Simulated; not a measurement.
Li (9R (Sm type)), relaxed and computed with several functionals (plane waves, PAW).

```
functional  a (Å)   c (Å)  V (Å³/atom)  B₀ by P(V) fit (GPa)  K_Hill (GPa)  G_Hill (GPa)  highest Γ mode, no LO–TO term (cm⁻¹)  Θ_D (K)
----------  -----  ------  -----------  --------------------  ------------  ------------  ------------------------------------  -------
LDA         2.993  21.983        18.95                  15.0          15.0           5.8                                   290      387
r²SCAN      3.095  22.771        20.99                  13.0          13.0           5.1                                   283      369
PBEsol      3.056  22.497        20.21                  13.6          13.6           5.5                                   282      381
```

Not the usual ambient phase: Li, 9R (Sm type). All cells were relaxed under the symmetry of their starts (and spin orders); stability against distortions was not tested throughout.

Potentials: the later of the program's two PAW sets.

The program is a plane-wave DFT code.
